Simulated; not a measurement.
Crystals of one structure type (CsCl type) and one family of elements, relaxed and computed with an electronic-structure code at the LDA level (PAW).

| crystal | V (Å³/atom) | highest Γ mode, no LO–TO term (cm⁻¹) |
|---|---|---|
| ScCu | 15.88 | 198 |
| ScAu | 18.32 | 156 |
| ScAg | 18.61 | 173 |
| YCu | 19.33 | 151 |
| YAu | 21.70 | ? |
| LaAg | 25.46 | 107 |

Task: Fit a straight line to ln ω against ln V and predict the withheld value.

Result: Least squares on the 5 shown rows: ln ω = -1.30 × ln V + (8.883), with a scatter of 4.1 %. For YAu this gives 132. The run itself gave 110, a miss of 20.0 % of that, well beyond the scatter: the line misses something about this case.

Standing as an ambient phase not checked: ScCu, CsCl type; ScAu, CsCl type; ScAg, CsCl type; YCu, CsCl type; YAu, CsCl type; LaAg, CsCl type. All cells were relaxed under the symmetry of their starts (and spin orders); stability against distortions was not tested throughout. Rows with no word on spin ran without spin polarisation. Spin–orbit coupling is left out wherever it is not named.

Potentials: the later of the program's two PAW sets.
